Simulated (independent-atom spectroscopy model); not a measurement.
Li₃CuF₆: X-ray fluorescence

Material: Li₃CuF₆, density 3.345 g/cm³ (from a DFT-relaxed cell). Calculated with the Sherman equation for a thick sample under monochromatic light: primary fluorescence only, ideal detector. Only a fixed set of main lines is modelled (Kα, Kβ; from Sc Lℓ, Lη, Lα, Lβ1-4,6,15, Lγ1-3; from Gd Mα and Mβ, which are rough), and Siegbahn partners within 80 eV are merged at their weighted mean. Lines under 1 keV or 0.3 % are left out.

Conditions: 15 keV photons, incidence 60°, take-off 40° from the surface.

| energy (keV) | assignment | relative intensity | depth (μm) |
| --- | --- | --- | --- |
| 8.041 | Cu Kα1,2 | 100.0 | 43 |
| 8.905 | Cu Kβ1,3 | 15.7 | 51 |

The depth is the 1/e sampling depth of each line in this geometry.

No peak is listed for Li, F: its lines are not excited, lie outside the range or fall under the cut.
